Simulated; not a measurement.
# ZnSnN$_{2}$: structures and their energies

12 relaxations of ZnSnN2 ended in 11 distinct structures. All values below come from PBEsol (plane waves to 420 eV, PAW, scalar-relativistic).

```tsv
#	space group	Pearson	type	E − E(lowest) (eV/atom)	V (Å³/atom)	gap (eV, no SOC)	coordination	runs ending here	spin order
1	Pna2₁	oP16	–	0.000	13.38	0.15	–	1	non-magnetic
2	I-42d	tI16	chalcopyrite type	0.01	13.39	0.02	Zn 4 (tetrahedral), Sn 4 (tetrahedral), N 4 (tetrahedral)	2	non-magnetic
3	P6₃mc	hP8	–	0.116	12.13	0.63	–	1	non-magnetic
4	R-3m	hR4	AFLOW prototype ABC2_hR4_166_a_b_c (F5_1, as in NaCrS2)	0.233	11.14	0.68	–	1	non-magnetic
5	P-6m2	hP4	–	0.25	12.78	0.00	–	1	non-magnetic
6	P6₃/mmc	hP8	–	0.334	11.35	0.22	–	1	non-magnetic
7	Amm2	oS8	–	0.42	13.97	0.00	–	1	non-magnetic
8	P4/mmm	tP4	AFLOW prototype ABC2_tP4_123_d_a_f (as in CaCuO2), Sn on the Ca site and Zn on the Cu site	0.76	12.04	0.00	–	1	non-magnetic
9	R-3m	hR4	–	1.01	12.05	0.00	–	1	non-magnetic
10	P4/mmm	tP4	AFLOW prototype ABC2_tP4_123_d_a_f (as in CaCuO2), Zn on the Ca site and Sn on the Cu site	1.08	12.89	0.00	–	1	non-magnetic
11	P4/mmm	tP8	–	1.74	22.03	0.00	–	1	ferromagnetic
```

Coordination numbers (neighbours up to the widest gap in distance over summed covalent radii, below 1.35; n+m marks a second, longer set; metal–metal contacts left out). Pna2₁, oP16, non-magnetic is the lowest of the structures calculated here, level within the accuracy with I-42d, tI16, chalcopyrite type, non-magnetic.

ZnSnN₂ is modelled in the orthorhombic space group Pna2₁ (No. 33), Pearson symbol oP16. Lattice parameters: a = 5.8336 Å, b = 6.7131 Å, c = 5.4668 Å, α = β = γ = 90.00°. Zn on 4a sees 4 N at 2.036–2.053 Å (tetrahedral). Sn on 4a is surrounded by 4 N at 2.062–2.078 Å (tetrahedral). N1 on 4a is surrounded by 2 Zn at 2.036–2.053 Å and 2 Sn at 2.071–2.078 Å (tetrahedral). N2 on 4a is surrounded by 2 Zn at 2.036–2.040 Å and 2 Sn at 2.062–2.074 Å (tetrahedral). (Neighbours: up to the widest gap in distance over summed covalent radii, below 1.35, at either atom; cation-cation and far metal-metal contacts left out.)

Probably no minimum, since a slightly shaken restart fell lower: P6₃/mmc, hP8, non-magnetic (by 0.22 eV/atom, to P6₃mc); P4/mmm, tP4, AFLOW prototype ABC2_tP4_123_d_a_f (as in CaCuO2) with Zn on the Ca site, non-magnetic (by 0.83 eV/atom, to P-6m2). 1 run with a doubtful electronic state, a coarser numerical grid, an end not at rest or a source that can't be used is left out. Each run could gain symmetry but not lose that of its start, so entries can be saddle points. All of these are generated cells (placed on structure types, drawn at random, substituted or restacked) that were not matched to a known phase here. Each structure is listed in the lowest spin state found for it. Energies are at zero temperature and pressure, without zero-point motion. Spin states reached: non-magnetic, ferromagnetic; non-magnetic ones ran without spin or lost their moments; spin orders were not searched systematically. Gaps of cells over 8 atoms come from the SCF mesh and high-symmetry points alone.
